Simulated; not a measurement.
**Computed energy against volume: WSe2 (space group P6_3/mmc)**

WSe₂ (space group P6_3/mmc)

```xyz
6
Lattice="3.2997 0.0000 0.0000 -1.6499 2.8577 0.0000 0.0000 0.0000 13.1505" Properties=species:S:1:pos:R:3 pbc="T T T"
W      1.6499     0.9526     9.8629
W      0.0000     1.9051     3.2876
Se     0.0000     1.9051    11.5282
Se     1.6499     0.9526     1.6222
Se     1.6499     0.9526     4.9530
Se     0.0000     1.9051     8.1975
```

E(V) scan at fixed shape, V₀ the volume above. The atoms relax within the cell's symmetry.

Calculation: r2SCAN+rVV10 (plane waves to 500 eV, PAW, scalar-relativistic). k mesh 9×9×2 (Γ-centred), Fermi-Dirac smearing 0.05 eV. Energies are smeared free energies. Compression counts positive. With the shape held, the modulus is that of even scaling; a crystal free to change shape is softer. Spin-orbit coupling is left out, though W is heavy. The relaxation of WSe2 began in P-3m1 and ended in this group. WSe2 is run without spin polarisation. WSe2 was relaxed with its symmetry unable to fall. ΔE is measured from the relaxed starting cell.

| V (Å³/cell) | ΔE (kJ/mol of atoms) | P (GPa) |
|---|---|---|
| 111.60 | 4.90 | 8.7 |
| 114.70 | 2.62 | 6.1 |
| 117.80 | 1.11 | 3.7 |
| 120.90 | 0.26 | 1.7 |
| 124.00 | 0.00 | 0.0 |
| 127.10 | 0.24 | -1.5 |
| 130.20 | 0.92 | -2.8 |
| 133.30 | 2.00 | -4.0 |
| 136.40 | 3.42 | -5.1 |

Read from the data:

The pressure at the smallest volume is 8.7 GPa and the energy cost of the largest compression comes out as 50.8 meV/atom. The energy cost of the largest expansion is 35.4 meV/atom, the bulk modulus at fixed cell shape B₀ (third-order Birch-Murnaghan fit) is 65.2 GPa and the pressure derivative B₀′ (fit) is 4.4. The equilibrium volume of the fit comes out as 20.67 Å³/atom and the pressure for 5 % compression (fit) is 3.7 GPa.

(Under strain, the slope of the energy per volume gives the stress and its curvature an elastic modulus.)
